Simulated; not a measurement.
GeS in space group Pnma (No. 62; Ge on 4c, S on 4c) under volume change, DFT-PBE with PAW potentials, shape and atoms relaxed at each volume.

```csv
V (Å³/atom),E − E(relaxed) (meV/atom),P (GPa)
19.985,13.6,2.56
20.644,?,?
21.303,1.2,0.62
21.962,0.0,0.00
22.620,?,?
23.279,3.4,-0.75
23.938,6.8,-0.91
```

### Question
Complete the blanks.

### Answer

- 20.644, E − E(relaxed) (meV/atom): 5.4
- 20.644, P (GPa): 1.46
- 22.620, E − E(relaxed) (meV/atom): 1.0
- 22.620, P (GPa): -0.45

### Question
What does a third-order Birch–Murnaghan fit give for V₀, B₀ and B′?

### Answer
V₀ = 21.96 Å³/atom, B₀ = 17.3 GPa, B′ = 10.3.

The PBE relaxation kept the symmetry of its start. The volume moved by 57 % from the start of the relaxation.

Potentials: the later of the program's two PAW sets.
